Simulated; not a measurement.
TiRu$_{3}$: what symmetry allows forces and stress to be

```xyz
4
Lattice="3.5069 0.0000 0.0000 0.0000 3.8543 -0.0283 0.0000 -0.0283 3.8543" Properties=species:S:1:pos:R:3 pbc="T T T"
Ti    0.0000    0.0613    0.0613
Ru    1.7535    1.9181    0.0997
Ru    1.7535    0.0997    1.9181
Ru    0.0000    1.7468    1.7468
```

All numbers below come from DFT PBEsol, scalar-relativistic, plane waves, PAW.

Plane waves to 420 eV, a k mesh through Γ of 10×10×10 on the computed 4-atom cell and Gaussian smearing (0.10 eV); no spin polarisation.

This distorted cell has space group Amm2, with 4 operations.

Problem. Without a calculation: in which directions can each atom feel a force?

Solution. A force must be left unchanged by every operation that keeps its atom in place, so it lies in the space that those operations leave fixed. Atoms that the group maps onto each other feel forces of one size.
```tsv
atom	site symmetry	operations at the site	equivalent to atom	allowed force (Cartesian)
Ti1	mm2	4	1	along (0.00, 0.71, 0.71)
Ru2	m..	2	2	in the plane normal to (1.00, 0.00, 0.00)
Ru3	m..	2	2	in the plane normal to (1.00, 0.00, 0.00)
Ru4	mm2	4	4	along (0.00, 0.71, 0.71)
```

That leaves 4 independent force components of 12, tied by 1 condition that the forces sum to zero, so 3 remain. A relaxation in this cell that keeps the symmetry moves the atoms in these directions alone.

Problem. And the stress tensor?

Solution. It must be invariant under the point group, which leaves 3 independent components: xz, xy vanish; yy = zz.

Problem. Do the computed values obey this?

Solution. Yes. Forces (eV/Å):
```
Ti1  0.000 -1.795 -1.795
Ru2  0.000  1.281 -2.857
Ru3  0.000 -2.857  1.281
Ru4  0.000  3.372  3.372
```

Stress (GPa, compression positive, xx yy zz yz xz xy): 39.34 25.79 25.79 3.32 0.00 0.00. The program imposes the same operations on density, forces and stress, so this confirms the analysis and is no independent test of the calculation.

Spin polarisation was left out, and a magnetic state may lie lower.

Run time: the PBEsol single point behind this (4 atoms in its input) took 28 s on one thread (processor not recorded). The program was a development build.
